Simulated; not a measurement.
# What DFT gives for HfV2

```
CELL_PARAMETERS angstrom
3.66209 7.32419 3.66209
3.66209 0.00000 3.66209
-3.66209 0.00000 3.66209
ATOMIC_POSITIONS crystal
Hf 0.00000 0.00000 0.00000
Hf 0.50000 0.00000 0.50000
Hf 0.25000 0.25000 0.00000
Hf 0.75000 0.25000 0.50000
V 0.12500 0.62500 0.50000
V 0.62500 0.62500 0.00000
V 0.37500 0.62500 0.75000
V 0.87500 0.62500 0.25000
V 0.37500 0.62500 0.25000
V 0.87500 0.62500 0.75000
V 0.12500 0.12500 0.50000
V 0.62500 0.12500 0.00000
```

Level: PBE, no spin polarisation; 420 eV; 8×8×8 Γ-centred mesh; fermi-dirac occupations (width 0.1 eV); the program, fixed geometry.

**Question.** Is it stable against the elements?

**Answer.** 0.03 eV an atom against the elements' usual phases (free molecules for gases, crystals otherwise, with no correction for O₂ or N₂), too near zero to call. 

**Question.** Describe some of the short contacts.

**Answer.** V–V at 2.59 Å: least valence density 0.30 e/Å³ and ELF 0.24 there. Hf–V at 3.04 Å: least valence density 0.21 e/Å³ and ELF 0.28 there. Hf–Hf at 3.17 Å: least valence density 0.18 e/Å³ and ELF 0.22 there. Both are smooth PAW fields, read partly inside the augmentation spheres.

**Question.** What happens at the Fermi level?

**Answer.** It is a metal, with about 28 states/eV a cell as the mean within 0.25 eV of the Fermi level, mostly V d (60 %) and Hf d (25 %).

**Question.** Is the cell too large or too small?

**Answer.** The pressure is 0.4 GPa (compression positive), so with the atoms held at these fractions the cell is close to zero pressure.

**Question.** Are the atoms at rest?

**Answer.** The forces vanish by the symmetry of the sites.

Origin: a database entry at a rescaled volume. Caveats: no spin polarisation, so a magnetic state may lie lower.

Time and hardware: the run behind this (12 atoms in its input) took 3.8 min of wall time on one thread (processor not recorded). The program was a development build.
